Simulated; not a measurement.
Data:

RbCdF3 (cubic perovskite, space group No. 221), a = b = c = 4.411 Å, α = β = γ = 90.00°.

This is the PBEsol-relaxed structure.

Q: All from DFT-PBEsol with PAW potentials, unless another level is named. Give the bulk modulus (Birch–Murnaghan fit).

A: 62.3 GPa.

Q: Give the elastic constants (relaxed ions, GPa).

A: C11 = 117, C12 = 35.1, C44 = 16.8.

Space group Pm-3m (cubic perovskite). The first step of the workflow began from a Materials Project structure, measured or hypothetical; the Crystallography Open Database copy checked does not list it. Its standing as an ambient phase is unchecked. The PBEsol relaxation kept the symmetry of its start; its stability against distortions is not shown here.

Potentials: the later of the program's two PAW sets.
